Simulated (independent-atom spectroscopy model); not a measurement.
Simulated ion backscattering from a thin film (Rutherford cross sections with L'Ecuyer screening, mean atomic weights, no energy loss or resonances); ideal resolution, and atoms about as light as the ion give no peak. Conditions: 0.1 MeV ¹H ions, scattering angle 160°.

Problem. Which composition gives this spectrum?

```csv
energy (keV),relative intensity
94.8,17.5
97.0,88.2
98.1,100.0
```

In this model the signal per atom, relative to the largest, is 0.175 for the peak at 94.8, 0.441 for the peak at 97.0, 1.00 for the peak at 98.1.

A. GeTe₂Pb
B. Ge₂Te₂Pb
C. GeTe₅Pb₄
D. GeTe₄Pb₃

Solution. A. Assignments: 94.8 Ge, 97.0 Te, 98.1 Pb. Intensity over signal per atom gives Ge 17.5/0.175 ≈ 100, Te 88.2/0.441 ≈ 200, Pb 100.0/1.00 ≈ 100, in the ratio 1 : 2 : 1.
